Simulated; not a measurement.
Input:

GeI2:
```cif
data_GeI2
_chemical_formula_sum 'Ge1 I2'
_space_group_name_H-M_alt 'P 1'
_space_group_IT_number 1
_cell_length_a 4.14701
_cell_length_b 4.14701
_cell_length_c 6.64495
_cell_angle_alpha 90.000
_cell_angle_beta 90.000
_cell_angle_gamma 120.000
loop_
_space_group_symop_operation_xyz
  'x, y, z'
loop_
_atom_site_label
_atom_site_type_symbol
_atom_site_fract_x
_atom_site_fract_y
_atom_site_fract_z
_atom_site_occupancy
Ge1 Ge 0.00000 0.00000 0.00000 1
I1 I 0.33333 0.66667 0.25962 1
I2 I 0.66667 0.33333 0.74038 1
```

This is the LDA-relaxed structure.

Problem. All from LDA in a plane-wave PAW code, unless another level is named. Estimate the Born charges (a third of the trace).

Solution. Ge +3.70, I -1.85 e.

Problem. And the electronic dielectric constant ε∞ (DFPT)?

Solution. 9.87 (xx = yy), 6.73 (zz).

Problem. And the Bader charges?

Solution. Ge +0.66, I -0.33 e.

Space group P-3m1 (CdI2 type). The workflow started from an entry of the Crystallography Open Database (COD), which files this formula under 2 space groups. Its standing as an ambient phase is unchecked. The LDA relaxation kept the symmetry of its start; whether a distortion lowers the energy is not shown. A crystal of weakly bound layers computed without a dispersion correction: the cell and the soft elastic constants depend strongly on that. Spin–orbit coupling is left out wherever it is not named.

Potentials: the later of the program's two PAW sets.
